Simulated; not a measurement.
HfMo2C2O2:
```
CELL_PARAMETERS angstrom
      3.01324     0.00000     0.00000
     -1.50662     2.60955     0.00000
      0.00000     0.00000    42.00000
ATOMIC_POSITIONS crystal
  O  0.66667 0.33333 0.40767
  Mo 0.33333 0.66667 0.43575
  C  0.66667 0.33333 0.46601
  Hf 0.00000 0.00000 0.50000
  C  0.33333 0.66667 0.53399
  Mo 0.66667 0.33333 0.56425
  O  0.33333 0.66667 0.59233
```
Free-standing layer in the xy plane with vacuum along z and no interaction between images.

Relaxed with PBE.

Task: All from plane-wave PAW PBE, unless another level is named. Give the dynamical stability at Γ.

Result: no clearly imaginary mode.

Task: What about the highest zone-centre frequency?

Result: 769 cm⁻¹.

Space group P-3m1 (ordered double-metal MXene-type). The layer was typed in or built on a layer type; whether it exists free-standing was not checked. Symmetry was held in the PBE relaxation. The run is not spin-polarised. No Hubbard U is applied. A small band overlap can be real or an error of a semilocal functional. As this level gives no gap, phonon frequencies hold no LO–TO term and depend on the k-mesh and smearing (Fermi–Dirac, 0.1 eV here). Spin–orbit coupling is left out wherever it is not named.

Potentials: the later of the program's two PAW sets.
